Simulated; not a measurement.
AsRu:
```xyz
8
Lattice="5.7314 0.0000 0.0000 0.0000 3.3423 0.0000 0.0000 0.0000 6.3561" Properties=species:S:1:pos:R:3 pbc="T T T"
As     3.9909     0.8356     0.4423
As     1.7405     2.5067     5.9138
As     4.6061     2.5067     3.6203
As     1.1252     0.8356     2.7357
Ru     2.8403     0.8356     4.4777
Ru     2.8911     2.5067     1.8783
Ru     0.0254     2.5067     1.2997
Ru     5.7060     0.8356     5.0564
```
The run is spin-polarised; directions of the spins, atom by atom: 0 0 0 0 ↓ ↓ ↓ ↓.

Relaxed with r²SCAN.

**Question.** Tabulate the valence density and the electron localisation function along the shortest As–Ru contact (2.44 Å), r²SCAN in a plane-wave PAW code.

**Answer.** 

```csv
distance from As (Å),density (e/Å³),ELF
0.24,22.12,0.16
0.37,13.12,0.21
0.49,6.54,0.36
0.61,2.95,0.52
0.73,1.41,0.62
0.86,0.85,0.64
0.98,0.65,0.61
1.10,0.57,0.53
1.22,0.55,0.38
1.34,0.61,0.27
1.47,0.82,0.27
1.59,1.41,0.37
1.71,2.61,0.52
1.83,4.41,0.62
1.96,6.49,0.64
2.08,8.34,0.57
2.20,9.52,0.41
```

The density is the valence pseudo-density with augmentation charge, so density and ELF within about 1 Å of a nucleus are not all-electron values.

Space group Pnma. The workflow started from a Materials Project entry (that database holds measured and hypothetical structures alike); the Crystallography Open Database copy checked does not list it. Whether it is the stable phase at ambient conditions was not checked. Symmetry was held in the r²SCAN relaxation; whether a distortion lowers the energy is not shown. The final state is ferromagnetic, not a proven ground state. The program gave a warning on the electronic state, which may not be the lowest.

Potentials: the later of the program's two PAW sets.
